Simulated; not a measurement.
AcMn₃ in the AuCu3-type structure

Level of theory: DFT, PBEsol, scalar-relativistic, collinear spin; plane waves to 600 eV with PAW datasets, 8×8×8 k-mesh, Gaussian smearing of 0.05 eV. The datasets are the program's generated set soft_2.

```
Ac Mn
1.0
     4.15249    0.00000    0.00000
     0.00000    4.15249    0.00000
     0.00000    0.00000    4.15249
Ac Mn
1 3
Direct
  0.00000 0.00000 0.00000
  0.00000 0.50000 0.50000
  0.50000 0.50000 0.00000
  0.50000 0.00000 0.50000
```

The cell came from substitution into a structure type; no database entry of this phase was matched, which doesn't show that none exists.

Magnetic state: ferromagnetic, site spin moments Mn 3.15 μB.

The cell is relaxed to zero pressure at this level.

Path: Γ–X–M–Γ–R–X | R–M, with Γ = (0.000, 0.000, 0.000), X = (0.000, 0.500, 0.000), M = (0.500, 0.500, 0.000), R = (0.500, 0.500, 0.500) in reciprocal vectors of the calculation's cell.

Q: Is it a metal or an insulator, and if it has a gap, where are the band edges on this path?

A: A metal: bands cross the Fermi level.

Levels between -4 and 4 eV from the Fermi level at the path's named points:
```tsv
point	spin	below E_F (eV)	above E_F (eV)
Γ	up	-3.47 -3.47 -3.47 -3.44 -1.95 -1.95 -1.95 -1.18 -1.18 -0.70 -0.42 -0.42 -0.42	2.49 2.49 2.49 2.52 2.52
Γ	down	-3.25 -3.25 -1.49 -1.49 -1.49 -1.20	0.78 0.78 0.78 2.02 2.02 2.19 2.52 2.52 2.52 2.92 2.92 2.92
X	up	-3.85 -3.35 -2.84 -2.68 -2.65 -2.33 -2.33 -2.01 -2.01 -1.71 -1.57 -1.57 -1.55 -1.06 -1.00 -0.42	1.44 1.44 2.02 3.87
X	down	-3.65 -2.78 -2.23 -0.70 -0.70 -0.66 -0.64 -0.37	0.33 0.33 0.72 1.28 1.28 1.32 1.38 2.05 2.52 2.71 2.71 3.74
M	up	-3.96 -2.78 -2.78 -2.71 -2.45 -2.30 -2.30 -2.23 -1.84 -1.84 -1.78 -1.70 -1.65 -1.56 -1.45 -1.45 -1.16	1.57 1.57 2.63 2.63
M	down	-3.46 -1.54 -0.88 -0.88 -0.75 -0.53 -0.53	0.18 0.18 0.27 0.34 0.89 1.13 1.21 1.42 1.42 1.60 3.49 3.49 3.81 3.81
R	up	-3.11 -2.18 -2.18 -2.18 -1.94 -1.94 -1.94 -1.85 -1.85 -1.18 -0.61 -0.61 -0.61	1.39 1.39 1.39 3.02 3.02 3.02
R	down	-3.28 -3.28 -3.28 -0.76 -0.74	0.32 0.32 0.32 0.95 0.95 0.95 0.97 0.97 2.29 2.29 2.29 3.28 3.28 3.28 3.79 3.79 3.79
```

Spin–orbit coupling, which matters for such heavy elements, is left out. The run wasn't fully tested for a lower electronic state. Site moments are of spin, integrated over atomic spheres. No antiparallel order was tried.

Run time: the run behind this (4 atoms in its input, 3 SCF iterations) needed 49 s of wall time on 4 threads (processor not recorded). Command: `dft run input.yaml --threads 4 --pin off --max-ram 4096MiB --backend cpu --events-out ev --progress --plain --runs-dir out`. The program was a development build.
